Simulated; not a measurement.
An elastic tensor (GPa, Voigt order, standard axes) from plane-wave PAW r²SCAN:

```
 264  98.6  98.6   0.0   0.0   0.0
98.6   264  98.6   0.0   0.0   0.0
98.6  98.6   264   0.0   0.0   0.0
 0.0   0.0   0.0   102   0.0   0.0
 0.0   0.0   0.0   0.0   102   0.0
 0.0   0.0   0.0   0.0   0.0   102
```

Pick the material that matches.
(A) TaTe, CsCl type
(B) Si3P4, I-43d (Si on 12a, P on 16c)
(C) C, Fd-3m (C on 8b, C on 32e)
(D) Mo, bcc (W type)

A, TaTe, CsCl type

Space group Pm-3m (CsCl type). The start of the workflow was typed in or built on a structure type; neither database checked (COD, Materials Project) lists it. Its standing as an ambient phase is unchecked. The r²SCAN relaxation kept the symmetry of its start; its stability against distortions is not shown here. No spin polarisation was allowed. Its formation energy is positive at this level, so the cell may be metastable or incomplete. As this level gives no gap, shear constants depend on the k-mesh and smearing (Fermi–Dirac, 0.1 eV here). On the denser mesh and wider smearing of the elastic run this cell carries a stress of 0.4 GPa. Scalar-relativistic: spin–orbit coupling is off unless named, which matters more the heavier the elements.

Potentials: the earlier of the program's two PAW sets. The files were generated under PBE; for other functionals the program regenerates the frozen cores, and for LDA and PBEsol the local potential too.
